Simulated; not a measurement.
An input:

Input:
```yaml
crystal:
  lattice:
    - [-2.2165232339, 2.2165232339, 5.0745577713]
    - [2.2165232339, -2.2165232339, 5.0745577713]
    - [2.2165232339, 2.2165232339, -5.0745577713]
  atoms:
    - { symbol: La, position: [0.9986778183, 0.9986778183, 0.0] }
    - { symbol: Ge, position: [0.425217338, 0.425217338, 0.0] }
    - { symbol: Ge, position: [0.2590845274, 0.7590845274, 0.5] }
    - { symbol: Ge, position: [0.7590845274, 0.2590845274, 0.5] }
    - { symbol: Ru, position: [0.6589357889, 0.6589357889, 0.0] }
kpoints:
  mp_grid: { grid: [13, 13, 13] }
hamiltonian:
  xc: r2scan
  pseudopotentials: { kind: paw }
scf:
  occupations: { method: gaussian, width: 0.05 }
relax:
  f_tol: 0.01
  max_steps: 60
  cell: { stress_tol: 0.015 }
output: { eigenvalues: true }
```

**Question.** How many symmetry operations and irreducible k-points will the run report?

**Answer.** 8 operations, 196 of 2197 k-points.

**Question.** With a cutoff of 500 eV, how many plane waves at Γ?

**Answer.** 2543.

It took around 8 core-minutes (rough) on shared server cores.

Space group I4mm. The workflow started from a Materials Project entry (that database holds measured and hypothetical structures alike); the Crystallography Open Database copy checked does not list it. Whether it is the stable phase at ambient conditions was not checked. Symmetry was held in the r²SCAN relaxation; whether a distortion lowers the energy is not shown. The run is not spin-polarised. Spin–orbit coupling is left out wherever it is not named.

Potentials: the later of the program's two PAW sets.

The program is a plane-wave DFT code.
